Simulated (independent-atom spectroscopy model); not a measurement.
Computed as the mass-weighted sum of elemental attenuation coefficients from the Elam tables. Densities come from database cells, mostly DFT-relaxed, and some compounds are hypothetical. Photon energy 200 keV.

Problem. Which material comes closest to a target of 0.27 for μ/ρ (cm²/g)?
A. Tb₇FeI₁₂ (5.836 g/cm³)
B. K₂PdBr₆ (4.021 g/cm³)
C. CdO₂ (6.076 g/cm³)
D. Na₅Y₄Si₄O₁₆F (3.819 g/cm³)

Solution. C. The values are Na₅Y₄Si₄O₁₆F 0.1614; K₂PdBr₆ 0.1936; CdO₂ 0.2639; Tb₇FeI₁₂ 0.4490.
